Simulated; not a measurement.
**Question.** BaTiO$_{3}$ in space group R3m (No. 160; Ba on 3a, Ti on 3a, O on 9b) is relaxed with LDA in a plane-wave PAW code. What lattice parameters of the conventional cell result?

**Answer.** a = 5.576 Å, c = 6.842 Å.

**Question.** Give the free coordinates with the occupied sites.

**Answer.** In one choice of origin and axes:

```csv
atom,site,symmetry,x,y,z
Ba,3a,3m,0.0000,0.0000,0.9989
Ti,3a,3m,0.0000,0.0000,0.5075
O,9b,.m,0.1680,0.3361,0.3215
```

**Question.** Is it a metal or does it have a gap at this level?

**Answer.** A gap of 2.15 eV, indirect.

This is a known low-temperature phase of the composition, computed here at zero pressure and temperature. The LDA relaxation kept the symmetry of its start; of distortions, only those at the zone centre were tested. The run is not spin-polarised. Spin–orbit coupling is left out wherever it is not named.

Potentials: the earlier of the program's two PAW sets. The files were generated under PBE; for other functionals the program regenerates the frozen cores, and for LDA and PBEsol the local potential too.
